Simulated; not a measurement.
Phonons of a relaxed structure of Pb by density-functional perturbation theory (low response-accuracy setting, no LO–TO term) at Γ and zone-boundary points with q components 0 or ½ of the primitive reciprocal vectors. Level of theory: r2SCAN (plane waves to 500 eV, PAW, scalar-relativistic). Γ-centred k-mesh 14×14×14, Fermi–Dirac smearing 0.05 eV. The values are rounded to 5 cm⁻¹; in metals and narrow-gap cells they move by 10 % and more with mesh and smearing. Spin–orbit coupling, left out here, also shifts the phonons of Pb noticeably. Modes listed apart at one q are not degenerate by symmetry, even where they round to the same value.

```xyz
1
Lattice="0.0000 2.4955 2.4955 2.4955 0.0000 2.4955 2.4955 2.4955 0.0000" Properties=species:S:1:pos:R:3 pbc="T T T"
Pb     0.0000     0.0000     0.0000
```

Space group Fm-3m (No. 225), fcc (Cu type).

Question: Are there soft modes? Where, and how strong?

Answer: No instability shows at these points (nothing beyond 15i cm⁻¹, the threshold used here). Other wavevectors were not sampled, so this does not prove stability.

Question: Give the phonon wavenumbers.

Answer: 
```json
[
 {"q": "Γ", "wavenumbers (cm⁻¹; i marks imaginary)": "0 (×3)"},
 {"q": "L (½, 0, 0)", "wavenumbers (cm⁻¹; i marks imaginary)": "30 (×2), 65"},
 {"q": "X (½, ½, 0)", "wavenumbers (cm⁻¹; i marks imaginary)": "35, 35 (×2)"}
]
```

No spin polarisation in the result.
